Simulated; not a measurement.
ScIr2 as a host for H

Theory: DFT PBE, scalar-relativistic, plane waves, PAW.

Cutoff 420 eV; k points 8×8×8 on the computed 6-atom cell (Γ-centred); Gaussian smearing, width 0.10 eV; no spin polarisation for the host; each changed cell takes a mesh and smearing chosen by its own gap and starts from the host's moments or customary ones, or runs without spin. Cells and atoms are relaxed to the nearest stationary point that keeps the symmetry of their start (forces under 0.02 to 0.04 eV/Å, stress under 0.1 to 0.2 GPa); energies are at zero smearing, without zero-point or thermal terms.

Relaxed host (gap on the mesh 0 eV):

```
CELL_PARAMETERS angstrom
0.00000 3.70168 3.70168
3.70168 0.00000 3.70168
3.70168 3.70168 0.00000
ATOMIC_POSITIONS crystal
Sc 0.00000 0.00000 0.00000
Sc 0.25000 0.25000 0.25000
Ir 0.62500 0.62500 0.62500
Ir 0.12500 0.62500 0.62500
Ir 0.62500 0.62500 0.12500
Ir 0.62500 0.12500 0.62500
```

Cases: (1) 1 H in a 1×1×1 repeat of the cell, at (0.000 0.389 0.611) in fractions of that repeat, 1.71 Å from the nearest atom of the relaxed host; (2) 1 H in a 1×1×1 repeat of the cell, at (0.833 0.833 0.833) in fractions of that repeat, 1.60 Å from the nearest atom of the relaxed host; (3) 2 H in a 1×1×1 repeat of the cell, at (0.500 0.500 0.500), (0.750 0.750 0.750) in fractions of that repeat, 1.60 Å from the nearest atom of the relaxed host; (4) 1 H in a 1×1×1 repeat of the cell, at (0.500 0.500 0.500) in fractions of that repeat, 1.60 Å from the nearest atom of the relaxed host.

Q: Give the energy per H taken from half an H2 molecule (negative: uptake is favourable), the swelling and the final surroundings.

A:
| case | formula | energy per H (eV) | ΔV (%) | principal strains (%) | nearest host atoms of the first H |
| --- | --- | --- | --- | --- | --- |
| 1 | Sc2HIr4 | 0.31 | +2.9 | +2.1 +1.2 -0.3 | 2 (Ir) from 1.76 Å |
| 2 | Sc2HIr4 | 0.52 | +3.8 | +1.6 +1.1 +1.1 | 3 (Ir) from 1.79 Å |
| 3 | ScHIr2 | 1.61 | +14.0 | +4.5 +4.5 +4.5 | 4 (Ir) from 1.67 Å |
| 4 | Sc2HIr4 | 1.43 | +6.8 | +2.2 +2.2 +2.2 | 4 (Ir) from 1.70 Å |

Each ion keeps what symmetry its start has, so a lower place off a symmetric site can be missed, above all for H.

Relaxed structure of case 1, the lowest per ion:

```
Sc Ir H
1.0
     0.00000    3.77931    3.77931
     3.71793    0.05553    3.72378
     3.74966    3.75549    0.02382
Sc Ir H
2 4 1
Direct
  0.00208 0.98528 0.01056
  0.26605 0.22361 0.24430
  0.60180 0.62204 0.64730
  0.12887 0.62204 0.64730
  0.61313 0.65035 0.12339
  0.64485 0.12799 0.58231
  0.99322 0.40759 0.60597
```

Spin-orbit coupling is left out.

Cost: 5 runs of about 12 core-minutes in all, on Arm Neoverse V1 (shared hosts).